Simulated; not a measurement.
# Property card for two-dimensional Ti3C2

Ti₃C₂:
```
CELL_PARAMETERS angstrom
      3.07566     0.00000     0.00000
     -1.53783     2.66360     0.00000
      0.00000     0.00000    36.00000
ATOMIC_POSITIONS crystal
  Ti 0.33333 0.66667 0.43498
  C  0.66667 0.33333 0.46395
  Ti 0.00000 0.00000 0.50000
  C  0.33333 0.66667 0.53605
  Ti 0.66667 0.33333 0.56502
```
The run is spin-polarised; directions of the spins, atom by atom: ↑ 0 0 0 ↓.
The layer is periodic in x and y and isolated along z.

Method: DFT-r²SCAN+D4 with PAW potentials. Lattice and atoms are relaxed at this level; other levels are named.

**Structure**

```yaml
In-plane lattice: a = 3.076 Å
distance_between_the_outermost_nuclei: 4.68 Å
```

**Electronic structure**

```yaml
band_gap: 0.08 eV (indirect)
valence_band_maximum: on the K–Γ line, 84 % of the way from K
conduction_band_minimum: on the K–Γ line, 48 % of the way from K
Ionisation potential (Kohn–Sham): 3.82 eV
Electron affinity (Kohn–Sham): 3.74 eV
Electron effective mass, in the valley on the K–Γ line, 48 % of the way from K, at k = (0.174, 0.174) in reciprocal-lattice units (equivalent valleys are turned): 0.31 along x, 0.52 along y (mₑ)
Hole effective mass, in the valley on the K–Γ line, 84 % of the way from K, at k = (-0.104, 0.052) in reciprocal-lattice units (equivalent valleys are turned): 2.3 along x, 1.6 along y (mₑ)
```

**Magnetism**

```yaml
magnetic_order: antiferromagnetic
net_moment: 0.00 μB per atom
```

**Charges**

```yaml
bader_charges: Ti +1.24 to +1.72, C -2.10 e
```

Space group P-3m1 (M3X2 MXene-type). The layer was typed in or built on a layer type; whether it exists free-standing was not checked. The cell was relaxed with r²SCAN+D4 under the symmetry of its start, as lowered by the spin order; its stability against distortions is not shown here. The final state is antiferromagnetic, chosen from 4 collinear starts compared on 18 × 18 k-meshes, or 12 × 8 in doubled cells (ties went to the first, and starts can fall back to one state), not a proven ground state. Other orbital occupations within this spin state were not tried. Point labels and valley counts follow the cell and symmetry of the run, lower than the named group.

Potentials: the later of the program's two PAW sets.
